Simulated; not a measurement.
TiAl: reading a single point

```yaml
crystal:
  lattice:
    - [3.09536, 0.00000, 0.00000]
    - [0.00000, 3.09536, 0.00000]
    - [0.00000, 0.00000, 3.09536]
  atoms:
    - { symbol: Al, position: [0.00000, 0.00000, 0.00000] }
    - { symbol: Ti, position: [0.50000, 0.50000, 0.50000] }
```

The numbers come from plane-wave PAW DFT: r2SCAN, no spin polarisation, 500 eV, 11×11×11 Γ-centred k points, fermi-dirac occupations (width 0.1 eV). Nothing was relaxed.

Charges: Bader charges in e: Ti +0.69, Al -0.69. In the mean Ti gives up most and Al takes most.
At the Fermi level: It is a metal, with about 1.8 states/eV a cell as the mean within 0.25 eV of the Fermi level, mostly Ti d (83 %).
Stress: The pressure is 10.3 GPa (compression positive), so with the atoms held at these fractions the cell would first expand.
Formation energy: -0.28 eV an atom against the elements' usual phases (free molecules for gases, crystals otherwise, with no correction for O₂ or N₂), so it is bound against them; other compounds may still compete. Relaxing would lower it.

Origin: a known structure type with other elements, at an estimated volume, so it need not be a known compound.

Time and hardware: the run behind this (2 atoms in its input) took 10 s of wall time on one thread (processor not recorded). The program was a development build.
